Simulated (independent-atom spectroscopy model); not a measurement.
X-ray reflectivity of BN / CaF₂ / Si / Ti / GaN

Calculated: specular X-ray reflectivity by Parratt recursion with Névot-Croce roughness and Henke factors; no beam divergence or background; θ is the grazing angle of incidence, not 2θ. Photon energy 10000 eV; layers from the top.

```csv
layer,density (g/cm³),thickness (nm),roughness of its top (nm)
BN,1.87,39.2,0.79
CaF₂,3.08,54.6,0.98
Si,2.25,5.18,0.47
Ti,4,35.8,0.76
GaN,6.15,substrate,0.8
```

```
θ (°)  log₁₀ R
 0.06     0.00
 0.07     0.00
 0.08     0.00
 0.09     0.00
  0.1     0.00
 0.11     0.00
 0.12     0.00
 0.13     0.00
 0.14     0.00
 0.15     0.00
 0.16    -0.01
 0.17    -0.07
 0.18    -0.06
 0.19    -0.05
  0.2    -0.16
 0.21    -0.84
 0.22    -0.91
 0.23    -0.56
 0.24    -0.94
 0.25    -1.60
 0.26    -0.62
 0.27    -2.62
 0.28    -1.78
 0.29    -1.55
  0.3    -1.58
 0.31    -1.14
 0.32    -2.03
 0.33    -2.35
 0.34    -2.43
 0.35    -2.08
 0.36    -2.13
 0.37    -1.71
 0.38    -2.30
 0.39    -2.45
  0.4    -2.02
 0.41    -2.33
 0.42    -2.69
 0.43    -3.02
 0.44    -2.40
 0.45    -2.93
 0.46    -2.34
 0.47    -2.29
 0.48    -3.11
 0.49    -3.21
  0.5    -3.26
 0.51    -2.82
 0.52    -3.12
 0.53    -2.88
 0.54    -2.79
 0.55    -4.69
 0.56    -3.03
 0.57    -3.01
 0.58    -3.31
 0.59    -3.50
  0.6    -4.53
 0.61    -3.39
 0.62    -4.06
 0.63    -3.37
 0.64    -3.20
 0.65    -4.07
```

The reflectivity stays below one half from 0.21° on. Away from its ends the grid shows 15 minima deeper than 0.02 in log₁₀ R, and log₁₀ R is -4.1 at 0.65°. Above the critical angle this step would barely resolve the fastest fringes.
